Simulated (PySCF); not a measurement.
# C4H6O3 (SMILES CC1COC(=O)O1): properties at several levels of theory

**Molecular properties.** Dipole moment: 6.00 D (HF/def2-TZVP, PySCF) [1]. Dipole moment: 5.24 D (PBE/def2-TZVP, PySCF) [1]. Dipole moment: 5.37 D (r2SCAN/def2-TZVP, PySCF) [2]. Highest occupied level: -12.73 eV (HF/def2-TZVP, PySCF) [1]. Highest occupied level: -6.90 eV (PBE/def2-TZVP, PySCF) [1]. Highest occupied level: -7.23 eV (r2SCAN/def2-TZVP, PySCF) [2]. Mean static polarisability: 51.4 bohr³ (HF/def2-TZVP, PySCF) [1]. Mean static polarisability: 57.4 bohr³ (PBE/def2-TZVP, PySCF) [1]. Mean static polarisability: 54.9 bohr³ (r2SCAN/def2-TZVP, PySCF) [2]. Orbital gap: 16.02 eV (HF/def2-TZVP, PySCF) [1]. Orbital gap: 6.55 eV (PBE/def2-TZVP, PySCF) [1]. Orbital gap: 7.43 eV (r2SCAN/def2-TZVP, PySCF) [2].

[1] gas phase, geometry PBE-D3(BJ)/def2-SVP. [2] gas phase, geometry PBE0-D3(BJ)/def2-SVP.

Levels differ between rows, so values are not all on one footing.
